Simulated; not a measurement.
**Computed properties of SiO2**

SiO2:
```yaml
crystal:
  lattice:
    - [4.94920, 0.00000, 0.00000]
    - [-2.47460, 4.28613, 0.00000]
    - [0.00000, 0.00000, 5.44188]
  atoms:
    - { symbol: Si, position: [0.52964, 0.52964, 0.00000] }
    - { symbol: Si, position: [0.47036, 0.00000, 0.33333] }
    - { symbol: Si, position: [0.00000, 0.47036, 0.66667] }
    - { symbol: O, position: [0.26694, 0.41251, 0.78550] }
    - { symbol: O, position: [0.58749, 0.85443, 0.11884] }
    - { symbol: O, position: [0.14557, 0.73306, 0.45217] }
    - { symbol: O, position: [0.41251, 0.26694, 0.21450] }
    - { symbol: O, position: [0.85443, 0.58749, 0.88116] }
    - { symbol: O, position: [0.73306, 0.14557, 0.54783] }
```

Space group P3_121 (No. 152); conventional cell a = b = 4.949 Å, c = 5.442 Å, α = β = 90.00°, γ = 120.00°.

Method: DFT-PBEsol with PAW potentials. Structure relaxed to zero pressure with the same functional. Other levels are named where they apply.

**Cell and energy**

* **Volume per atom**: 12.83 Å³
* **Density**: 2.59 g/cm³
* **Formation energy from the elements (no fitted shifts)**: -2.81 eV/atom

**Electronic structure**

* **Band gap**: 5.72 eV (indirect)
* **Valence-band maximum**: at K
* **Conduction-band minimum**: at Γ
* **Smallest direct gap on the standard path**: 6.01 eV
* **Electron effective mass**: 0.50 mₑ (isotropic)
* **HSE06 gap on the PBEsol cell**: 7.67 eV

**Mechanics**

Bulk modulus (Birch–Murnaghan fit): 31.6 GPa
Pressure derivative B′: 5.8
Elastic constants (relaxed ions, GPa): C11 = 75.7, C12 = 4.7, C13 = 8.4, C14 = -17.6, C33 = 93.0, C44 = 53.3
Mechanical stability: stable (all eigenvalues of C positive)
Hill bulk and shear moduli: 31.7 and 39.7 GPa
Young's modulus: 84.0 GPa
Poisson's ratio: 0.06
Debye temperature from the elastic constants: 542 K
Piezoelectric stress constants (proper, relaxed ions, C/m²): e11 = 0.17, e12 = e26 = -0.17, e14 = -0.04, e25 = 0.04

**Dielectric response**

- Electronic dielectric constant ε∞ (DFPT): 2.49 (xx = yy), 2.52 (zz)
- Born charges (a third of the trace): Si +3.38, O -1.69 e
- Largest static χ(2) component: 0.94 pm/V

The PBEsol relaxation kept the symmetry of its start. Signs of piezoelectric constants follow the polarity of the cell as given. The references are the lowest solids computed at this level, not always the standard phases (solids in place of the gases).

Potentials: the earlier of the program's two PAW sets. The files were generated under PBE; for other functionals the program regenerates the frozen cores, and for LDA and PBEsol the local potential too.
